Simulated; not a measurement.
CoS₂:
```
CoS2
1.0
    5.39578     0.00000     0.00000
    0.00000     5.39578     0.00000
    0.00000     0.00000     5.39578
Co S
4 8
Direct
  0.00000   0.00000   0.00000
  0.50000   0.00000   0.50000
  0.50000   0.50000   0.00000
  0.00000   0.50000   0.50000
  0.38242   0.38242   0.38242
  0.11758   0.61758   0.88242
  0.88242   0.11758   0.61758
  0.61758   0.88242   0.11758
  0.61758   0.61758   0.61758
  0.88242   0.38242   0.11758
  0.11758   0.88242   0.38242
  0.38242   0.11758   0.88242
```
Starting moments (μB, in the order of the atoms Co Co Co Co S S S S S S S S): 0.7 0.7 0.7 0.7 0.1 0.1 0.1 0.1 0.1 0.1 0.1 0.1.

Relaxed with PBEsol. Special points in fractions of this cell's reciprocal vectors: Γ (0.000, 0.000, 0.000); X (0.000, 0.500, 0.000); M (0.500, 0.500, 0.000); R (0.500, 0.500, 0.500); X1 (0.500, 0.000, 0.000).

Problem. List the band energies nearest the Fermi level at these points for PBEsol in a plane-wave PAW code.

Solution. In eV from the Fermi level; about four levels below and three above (degenerate sets whole), none deeper than 8.9 eV; points with the same levels are listed once.

```
k                            below                above
---  -----------------------------  -------------------
Γ ↑        -0.75 -0.69 -0.69 -0.69       1.34 1.34 1.34
X ↑        -0.40 -0.40 -0.30 -0.30  0.49 0.49 1.23 1.23
M ↑        -0.10 -0.10 -0.10 -0.10  0.03 0.03 0.03 0.03
R ↑        -0.80 -0.80 -0.80 -0.80  0.52 0.52 0.52 0.52
Γ ↓  -1.66 -1.66 -1.66 -1.55 -0.61       0.16 0.16 0.16
X ↓        -1.58 -1.58 -1.45 -1.45  0.31 0.31 0.34 0.34
M ↓        -1.57 -1.57 -1.57 -1.57  0.55 0.55 0.55 0.55
R ↓        -1.81 -1.81 -1.81 -1.81  0.06 0.06 0.06 0.06
```

Space group Pa-3. The workflow started from an entry of the Crystallography Open Database (COD, 295 K). Its standing as an ambient phase is unchecked. The cell was relaxed with PBEsol under the symmetry of its start; whether a distortion lowers the energy is not shown. Spin order of the final state: ferromagnetic, chosen from 2 collinear starts compared on coarse meshes (ties went to the first, and starts can fall back to one state), not a proven ground state. No Hubbard U is applied. The compound may be a true metal, but semilocal functionals without U, or a wrong spin order, can also close a gap.

Potentials: the later of the program's two PAW sets.
